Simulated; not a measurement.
MnNi (nearly cubic CsCl type, run as tetragonal P4/mmm, ferromagnetic) at seven volumes, the unnamed program at the PBEsol level (PAW), shape and atoms relaxed at each. One row is withheld.

```tsv
V (Å³/atom)	P (GPa)
10.736	21.16
11.090	13.06
11.444	?
11.798	0.01
12.152	-4.87
12.506	-8.71
12.860	-11.91
```

**Question.** Fit the shown pressures and predict the withheld one.

**Answer.** P = (3/2)B₀(x^(7/2) − x^(5/2))[1 + (3/4)(B′ − 4)(x − 1)] with x = (V₀/V)^(2/3). Least squares on the six rows gives V₀ = 11.802 Å³/atom, B₀ = 175 GPa, B′ = 5.28. At V = 11.444, x = 1.0207 and P = 5.85 GPa. The run itself gave 5.98 GPa.

The workflow started from a Materials Project entry (that database holds measured and hypothetical structures alike); the Crystallography Open Database files this formula in space group No. 221, but the cells were not matched. It is not the stable phase at ambient conditions: there MnNi is a tetragonal L1₀ antiferromagnet, and the CsCl type is its high-temperature phase. The cell was relaxed with PBEsol under the symmetry of its start; whether a distortion lowers the energy is not shown. Spin order of the final state: ferromagnetic, chosen from 5 collinear starts compared on coarse meshes (ties went to the first, and starts can fall back to one state), not a proven ground state.

Potentials: the later of the program's two PAW sets.
